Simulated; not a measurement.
### Question
Monolayer NbP4Si2 (MA2Z4 (prismatic core, outer Z over the empty site)-type, P-6m2 in the vacuum cell, 7 atoms) is relaxed with PBE in a plane-wave PAW code. What in-plane lattice and thickness result?

### Answer
a = 3.534 Å; 9.43 Å between the outermost nuclei.

Electronic character: metallic. Work function: 5.38 eV. Gap with spin–orbit coupling: none.

The layer was typed in or built on a layer type; whether it exists free-standing was not checked. The cell was relaxed with PBE under the symmetry of its start; its stability against distortions is not shown here. The workflow began spin-polarised and lost its moments. The cell computed holds a single Nb atom, so no antiferromagnetic order was within reach. Spin–orbit coupling is left out wherever it is not named.

Potentials: the later of the program's two PAW sets.
